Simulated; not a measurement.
Here is the system:

KNbO3:
Space group Pm-3m (No. 221); a = b = c = 4.026 Å, α = β = γ = 90.00°

```csv
atom,site,symmetry,x,y,z
K,1a,m-3m,0.0000,0.0000,0.0000
Nb,1b,m-3m,0.5000,0.5000,0.5000
O,3c,4/mm.m,0.0000,0.5000,0.5000
```

This is the PBE-relaxed structure.

**Question.** All from PBE in a plane-wave PAW code, unless another level is named. Give the Debye temperature from the elastic constants.

**Answer.** 698 K.

**Question.** Give the elastic constants (relaxed ions, GPa).

**Answer.** C11 = 380, C12 = 73.6, C44 = 93.0.

This is a known high-temperature phase of the composition, computed here at zero pressure and temperature. Symmetry was held in the PBE relaxation. At this level the phase is dynamically unstable (imaginary phonons). No spin polarisation was allowed.

Potentials: the later of the program's two PAW sets.
